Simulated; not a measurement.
Zr3N4, in the lowest among the structures calculated here: I-43d (No. 220), cI28; a = 6.703 Å, b = 6.703 Å, c = 6.703 Å, α = 90.00°, β = 90.00°, γ = 90.00°; Zr 12a (0.000, 0.250, 0.375); N 16c (0.071, 0.071, 0.071). Method: PBEsol (plane waves to 420 eV, PAW, scalar-relativistic). Element references, the lowest calculated here: Zr (P6/mmm, not the ambient form), N (Pa-3); gases are represented by their molecular solids.

Question: What is the computed formation energy of this I-43d form of Zr3N4 from the elements (PBEsol)?

Answer: -1.67 eV/atom.

Question: Is it stable against the other phases calculated?

Answer: Yes: the most favourable decomposition, Zr3N4 → 3 ZrN + N (ZrN Fm-3m, N Pa-3), costs 0.03 eV/atom.

Question: Over what range of chemical potentials is Zr3N4 stable among the phases calculated here? Give the corners of its window as Δμ = μ − μ(element).

Answer: 
| in equilibrium with | Δμ(N) (eV) | Δμ(Zr) (eV) |
|---|---|---|
| N | 0.0 | -3.9 |
| ZrN | -0.2 | -3.7 |

At every corner Σ nΔμ equals the formation energy, about -11.7 eV per formula unit; the corners carry the error of several atoms' energies, a few 0.01 eV.

This is the hull of the energies calculated here, no anion corrections; phases that were not calculated are missing from it. Values are rounded to 0.01 eV/atom. The compounds carry no spin polarisation.
